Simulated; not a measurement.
A starting guess for Co2SiB2:

```yaml
crystal:
  lattice:
    - [1.42060, -5.37080, 0.00000]
    - [1.42060, 5.37080, 0.00000]
    - [0.00000, 0.00000, 2.81400]
  atoms:
    - { symbol: Si, position: [0.00000, 0.00000, 0.00000] }
    - { symbol: Co, position: [0.35307, 0.64693, 0.50000] }
    - { symbol: Co, position: [0.64693, 0.35307, 0.50000] }
    - { symbol: B, position: [0.20579, 0.79421, 0.00000] }
    - { symbol: B, position: [0.79421, 0.20579, 0.00000] }
```

Spin-polarised; directions of the starting spins, atom by atom: 0 ↑ ↑ 0 0.

What pressure and largest force component does DFT-r²SCAN with PAW potentials find here?

0.0 GPa and 1.59 eV/Å.

Cell and atoms are relaxed under the start's symmetry. What changes?

The volume shrinks by 2.4 % and the energy changes by -60 meV/atom; space group Cmmm. Structure at the end of this first relaxation, on a coarse k-mesh:
```yaml
crystal:
  lattice:
    - [1.48612, -5.17944, 0.00000]
    - [1.48612, 5.17944, 0.00000]
    - [0.00000, 0.00000, 2.72365]
  atoms:
    - { symbol: Si, position: [0.00000, 0.00000, 0.00000] }
    - { symbol: Co, position: [0.36433, 0.63567, 0.50000] }
    - { symbol: Co, position: [0.63567, 0.36433, 0.50000] }
    - { symbol: B, position: [0.20592, 0.79408, 0.00000] }
    - { symbol: B, position: [0.79408, 0.20592, 0.00000] }
```

The start of the workflow was typed in or built on a structure type; neither database checked (COD, Materials Project) lists it. Its standing as an ambient phase is unchecked. Symmetry was held in the r²SCAN relaxation; whether a distortion lowers the energy is not shown. The workflow began spin-polarised and lost its moments.

Potentials: the later of the program's two PAW sets.
